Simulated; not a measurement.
Sr2CuO3: computed DOS

```
Sr Cu O
1.0
    -1.75833    1.96398    6.30796
     1.75833   -1.96398    6.30796
     1.75833    1.96398   -6.30796
Sr Cu O
2 1 3
Direct
  0.14693 0.64693 0.50000
  0.85307 0.35307 0.50000
  0.50000 0.00000 0.50000
  0.00000 0.00000 0.00000
  0.34582 0.84582 0.50000
  0.65418 0.15418 0.50000
```

The conventional cell has a = 3.517 Å, b = 3.928 Å, c = 12.616 Å, α = 90.00°, β = 90.00°, γ = 90.00°. Sr (atom 1) is surrounded by 7 O at 2.51 to 2.64 Å. Cu (atom 3) is surrounded by 4 O at 1.95 to 1.96 Å. Around O (atom 4) lie 2 Cu at 1.96 Å. Around O (atom 5) lie 1 Cu at 1.95 Å.

Structure from Materials Project entry mp-5456 (possibly hypothetical), not relaxed further.

These are results of DFT, PBEsol, all-electron LAPW, scalar-relativistic, not measurements.

Numerical set-up: a Γ-centred 12×12×12 k mesh, Fermi–Dirac smearing of 0.05 eV, basis error target 1 meV/atom, no spin polarisation.

Q: Where is the centre of the filled Cu 3d states between -14 eV and the top of the filled states?

A: -3.09 eV from the Fermi level.

Q: Tabulate the density of states.

A: States per eV and cell, averaged over 0.6 eV, from -7.0 to 6.6 eV, with energies (bin centres) from the Fermi level; empty bins are left out. The partial columns, the largest 4 alone, are projections on Löwdin-orthogonalised atomic shells (those that the program's projection atoms carry: the occupied ones and, for some elements, an empty d or f shell; other empty shells have no column), summed over atoms of an element. Weights on diffuse s and p shells depend on that basis and aren't pure angular character.
```
E (eV)  total  O 2p  Cu 3d  Sr 5s  Cu 4s
  -6.8   0.25  0.15   0.04   0.00   0.04
  -6.2   1.19  0.77   0.23   0.00   0.16
  -5.6   0.75  0.55   0.08   0.00   0.07
  -5.0   5.05  2.93   1.66   0.13   0.12
  -4.4   4.95  2.82   1.74   0.18   0.01
  -3.8   5.62  2.79   2.50   0.10   0.02
  -3.2   6.28  3.48   2.22   0.14   0.15
  -2.6   5.91  3.56   1.93   0.04   0.08
  -2.0   7.89  5.15   2.27   0.13   0.03
  -1.4   5.92  3.34   2.30   0.03   0.03
  -0.8   0.67  0.26   0.33   0.00   0.03
  -0.2   0.66  0.31   0.30   0.00   0.01
   0.4   1.33  0.68   0.56   0.01   0.01
   1.0   0.29  0.11   0.08   0.00   0.00
   1.6   0.38  0.03   0.01   0.03   0.02
   2.2   0.82  0.10   0.03   0.08   0.10
   2.8   1.47  0.23   0.05   0.18   0.20
   3.4   0.78  0.09   0.02   0.09   0.10
   4.0   1.76  0.13   0.02   0.15   0.08
   4.6   3.23  0.25   0.01   0.82   0.05
   5.2   3.00  0.21   0.01   0.63   0.07
   5.8   2.58  0.08   0.01   0.18   0.11
   6.4   4.19  0.17   0.01   0.41   0.43
```

The run behind this (6 atoms in its input) took 9.5 min (wall time) on 2 threads (processor not recorded). Command: `dft run input.yaml --threads 2 --pin off --max-ram 6144MiB --backend cpu --events-out ev --progress --plain --runs-dir out`. The program was a development build.
